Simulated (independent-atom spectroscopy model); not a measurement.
# X-ray reflectivity of ZnO / GaAs

Simulated: specular X-ray reflectivity by Parratt recursion with Névot-Croce roughness and Henke factors; no beam divergence or background; θ is the grazing angle of incidence, not 2θ. Photon energy 10000 eV; layers from the top.

| layer | density (g/cm³) | thickness (nm) | roughness of its top (nm) |
| --- | --- | --- | --- |
| ZnO | 5.25 | 9.28 | 0.42 |
| GaAs | 5.32 | substrate | 0.41 |

(θ (°), log₁₀ R): (0.100, -0.04), (0.150, -0.07), (0.200, -0.12), (0.250, -0.54), (0.300, -1.08), (0.350, -1.44), (0.400, -1.80), (0.450, -2.15), (0.500, -2.43), (0.550, -2.60), (0.600, -2.71), (0.650, -2.82), (0.700, -2.97), (0.750, -3.16), (0.800, -3.36), (0.850, -3.54), (0.900, -3.65), (0.950, -3.71), (1.000, -3.76), (1.050, -3.85), (1.100, -3.98), (1.150, -4.15), (1.200, -4.32), (1.250, -4.43), (1.300, -4.49), (1.350, -4.52), (1.400, -4.57), (1.450, -4.67), (1.500, -4.81), (1.550, -4.97), (1.600, -5.11), (1.650, -5.19), (1.700, -5.22), (1.750, -5.25), (1.800, -5.31), (1.850, -5.43), (1.900, -5.58), (1.950, -5.74), (2.000, -5.85), (2.050, -5.90), (2.100, -5.92), (2.150, -5.96), (2.200, -6.05), (2.250, -6.18), (2.300, -6.34), (2.350, -6.49), (2.400, -6.58), (2.450, -6.62), (2.500, -6.64), (2.550, -6.70)

The reflectivity stays below one half from 0.25° on. Away from its ends the grid shows no minima deeper than 0.02 in log₁₀ R, and log₁₀ R is -6.7 at 2.55°.
